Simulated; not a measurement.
ZnSe:
```yaml
crystal:
  lattice:
    - [6.50903, 0.00000, 0.00000]
    - [0.00000, 4.12368, 0.00000]
    - [0.00000, 0.00000, 6.92512]
  atoms:
    - { symbol: Zn, position: [0.14070, 0.25000, 0.38915] }
    - { symbol: Zn, position: [0.35930, 0.75000, 0.88915] }
    - { symbol: Zn, position: [0.85930, 0.75000, 0.61085] }
    - { symbol: Zn, position: [0.64070, 0.25000, 0.11085] }
    - { symbol: Se, position: [0.75889, 0.25000, 0.44137] }
    - { symbol: Se, position: [0.74111, 0.75000, 0.94137] }
    - { symbol: Se, position: [0.24111, 0.75000, 0.55863] }
    - { symbol: Se, position: [0.25889, 0.25000, 0.05863] }
```

Relaxed with r²SCAN+D4.

Question: Give charges and volumes of the independent atoms from Bader basins, r²SCAN+D4 in a plane-wave PAW code.

Answer: 

| atom | Bader charge (e) | Bader volume (Å³) |
|---|---|---|
| Zn1 | +0.85 | 14.4 |
| Se5 | -0.85 | 32.1 |

Space group Pnma. The start of the workflow was typed in or built on a structure type; neither database checked (COD, Materials Project) lists it. It is not the phase usual at ambient conditions (space group No. 216). The cell was relaxed with r²SCAN+D4 under the symmetry of its start; its stability against distortions is not shown here.

Potentials: the earlier of the program's two PAW sets. The files were generated under PBE; for other functionals the program regenerates the frozen cores, and for LDA and PBEsol the local potential too.
